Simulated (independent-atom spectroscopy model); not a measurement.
Electron backscattering and penetration of Pr₅CuBi₃

Material: Pr₅CuBi₃, density 8.567 g/cm³ (from a DFT-relaxed cell). Monte Carlo simulation with 6000 electron tracks, free-atom Dirac elastic cross sections and the Joy-Luo stopping power; no straggling, secondaries or channelling.

Input settings:

```yaml
task: "sem"
elements: ["Pr", "Cu", "Bi"]
counts: [5, 1, 3]
density: 8.567   # g/cm^3
beam_energy: [2, 3, 30]   # keV
tilt: 0   # deg
```

Beam tilt 0° from the normal.

| beam (keV) | backscatter coefficient | mean exit energy / beam energy | depth holding 99 % of tracks (nm) | median deposition depth (nm) | radius holding 90 % of exits (nm) |
| --- | --- | --- | --- | --- | --- |
| 2 | 0.42 | 0.73 | 44 | 12 | 18 |
| 3 | 0.44 | 0.74 | 73 | 21 | 32 |
| 30 | 0.46 | 0.76 | 2200 | 620 | 1200 |

Run: 1.4 s of CPU time on 1 thread of Intel(R) Xeon(R) Processor @ 2.60GHz (shared host), peak memory 0.87 GiB.
